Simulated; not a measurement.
Relaxed candidate structures of FeO:

A. Pm-3m (No. 221), cP2, CsCl type; a = 2.620 Å, b = 2.620 Å, c = 2.620 Å, α = 90.00°, β = 90.00°, γ = 90.00°; Fe 1a (0.000, 0.000, 0.000); O 1b (0.500, 0.500, 0.500); ferromagnetic

B. Fm-3m (No. 225), cF8, rock salt type; a = 4.264 Å, b = 4.264 Å, c = 4.264 Å, α = 90.00°, β = 90.00°, γ = 90.00°; O 4a (0.000, 0.000, 0.000); Fe 4b (0.500, 0.500, 0.500); ferromagnetic

Problem. Put the candidates in order of energy per atom, lowest first, for r2SCAN (plane waves to 500 eV, PAW, scalar-relativistic).

Solution. B (reference, the lowest among the structures calculated here), A (+0.28 eV/atom)

Each run could gain symmetry but not lose that of its start, so entries can be saddle points. From databases, or of a type measured for this composition: Fm-3m, cF8, rock salt type, ferromagnetic; the others are generated cells (placed on structure types, drawn at random, substituted or restacked) that were not matched to a known phase here. Each structure is listed in the lowest spin state found for it. Static energies at zero pressure. Spin states reached: ferromagnetic; spin orders were not searched systematically. r2SCAN tends to overstate moments in metals. Real FeO is an antiferromagnetic insulator. No Hubbard U is applied. A magnetic insulating state can be missed without it.
